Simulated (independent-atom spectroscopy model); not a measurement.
## X-ray reflectivity of LiF / TiSi₂ / HfO₂ / Si

Calculated: specular X-ray reflectivity by Parratt recursion with Névot-Croce roughness and Henke factors; no beam divergence or background; θ is the grazing angle of incidence, not 2θ. Photon energy 8047.8 eV; layers from the top.

```tsv
layer	density (g/cm³)	thickness (nm)	roughness of its top (nm)
LiF	2.51	16.8	0.85
TiSi₂	3.84	12.6	0.14
HfO₂	9.56	14.3	0.66
Si	2.33	substrate	0.85
```

(θ (°), log₁₀ R): (0.070, 0.00), (0.090, 0.00), (0.110, 0.00), (0.130, 0.00), (0.150, 0.00), (0.170, -0.01), (0.190, -0.01), (0.210, -0.01), (0.230, -0.02), (0.250, -0.06), (0.270, -0.20), (0.290, -0.24), (0.310, -0.20), (0.330, -0.27), (0.350, -0.49), (0.370, -0.52), (0.390, -0.40), (0.410, -0.46), (0.430, -0.71), (0.450, -1.11), (0.470, -1.50), (0.490, -2.08), (0.510, -2.14), (0.530, -1.66), (0.550, -1.60), (0.570, -1.85), (0.590, -2.18), (0.610, -2.00), (0.630, -1.83), (0.650, -1.90), (0.670, -2.20), (0.690, -2.71), (0.710, -3.22), (0.730, -3.62), (0.750, -3.76), (0.770, -2.88), (0.790, -2.47), (0.810, -2.36), (0.830, -2.46), (0.850, -2.75), (0.870, -3.12), (0.890, -3.10), (0.910, -2.99), (0.930, -3.09), (0.950, -3.41), (0.970, -3.90), (0.990, -4.08), (1.010, -4.21), (1.030, -4.49), (1.050, -3.82)

The reflectivity stays below one half from 0.35° on. Away from its ends the grid shows 7 minima deeper than 0.02 in log₁₀ R, and log₁₀ R is -3.8 at 1.05°.
